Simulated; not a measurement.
An input:

Input:
```yaml
crystal:
  lattice:
    - [3.0208595196, 1.811199819, 0.0]
    - [-3.0208595196, 1.811199819, 0.0]
    - [-0.2178160991, 0.0, 6.7269088261]
  atoms:
    - { symbol: F, position: [0.9163854206, 0.4144623471, 0.5936940439] }
    - { symbol: F, position: [0.0836145794, 0.5855376529, 0.4063059561] }
    - { symbol: F, position: [0.4144623471, 0.9163854206, 0.9063059561] }
    - { symbol: F, position: [0.5855376529, 0.0836145794, 0.0936940439] }
kpoints:
  mp_grid: { grid: [9, 9, 4] }
  band_path:
    path:
      - [[0.0, 0.0, 0.0], [0.3399635906, 0.3399635906, 0.0]]  # Γ-C
      - [[-0.3399635906, 0.6600364094, 0.0], [-0.5, 0.5, 0.0], [0.0, 0.0, 0.0], [-0.5, 0.5, 0.5], [-0.3373500389, 0.6626499611, 0.5]]  # C_2-Y_2-Γ-M_2-D
      - [[0.3373500389, 0.3373500389, 0.5], [0.0, 0.0, 0.5], [0.0, 0.0, 0.0]]  # D_2-A-Γ
      - [[0.0, 0.5, 0.5], [0.0, 0.0, 0.0], [0.0, 0.5, 0.0]]  # L_2-Γ-V_2
      - [VBM, CBM]
    npoints: 12
basis: { xc_grid: 2 }
hamiltonian:
  xc: pbesol
  pseudopotentials: { kind: paw }
scf:
  n_extra_bands: 8
  convergence: { dr2_threshold: 0.0000000001 }
  occupations: { method: fixed }
checkpoint: { write: static.run }
output:
  forces: true
  stress: true
  eigenvalues: true
  cutoff_correction: 700 eV
  dos:
    e_range: [-15.0, 12.0]
    de: 0.05
    nscf_kmesh: { grid: [13, 13, 6] }
    projected: { site_lists: { cell: [F] } }
```

**Question.** How many symmetry operations and irreducible k-points will the run report?

**Answer.** 4 operations, 95 of 324 k-points.

**Question.** With a cutoff of 420 eV, how many plane waves at Γ?

**Answer.** 1441.

It took about 30 core-seconds (a rough figure) on shared server cores.

Space group C2/c. The PBEsol relaxation kept the symmetry of its start. The substance is a gas or liquid at ambient conditions; this is its low-temperature solid. A crystal of weakly bound molecules computed without a dispersion correction: the cell and the soft elastic constants depend strongly on that.

Potentials: the later of the program's two PAW sets.

The program is a plane-wave DFT code.
